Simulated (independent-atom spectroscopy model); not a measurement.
**X-ray reflectivity of BN / Zr / V / Al₂O₃**

Calculated: specular X-ray reflectivity by Parratt recursion with Névot-Croce roughness and Henke factors; no beam divergence or background; θ is the grazing angle of incidence, not 2θ. Photon energy 8047.8 eV; layers from the top.

```csv
layer,density (g/cm³),thickness (nm),roughness of its top (nm)
BN,1.84,17,0.3
Zr,5.96,1.69,0.45
V,5.28,10.4,0.38
Al₂O₃,3.95,substrate,0.49
```

```tsv
θ (°)	log₁₀ R
0.08	0.00
0.11	0.00
0.14	0.00
0.17	-0.01
0.2	-0.01
0.23	-0.04
0.26	-0.15
0.29	-0.32
0.32	-0.45
0.35	-0.64
0.38	-1.00
0.41	-1.57
0.44	-2.17
0.47	-2.31
0.5	-2.22
0.53	-2.08
0.56	-1.99
0.59	-2.03
0.62	-2.22
0.65	-2.58
0.68	-2.95
0.71	-2.92
0.74	-2.79
0.77	-2.78
0.8	-2.84
0.83	-2.92
0.86	-3.02
0.89	-3.22
0.92	-3.54
0.95	-3.63
0.98	-3.36
1.01	-3.18
1.04	-3.16
1.07	-3.28
1.1	-3.53
1.13	-3.90
1.16	-4.40
1.19	-4.88
1.22	-4.42
1.25	-3.96
```

The reflectivity stays below one half from 0.29° on. Away from its ends the grid shows 4 minima deeper than 0.02 in log₁₀ R, and log₁₀ R is -4.0 at 1.25°.
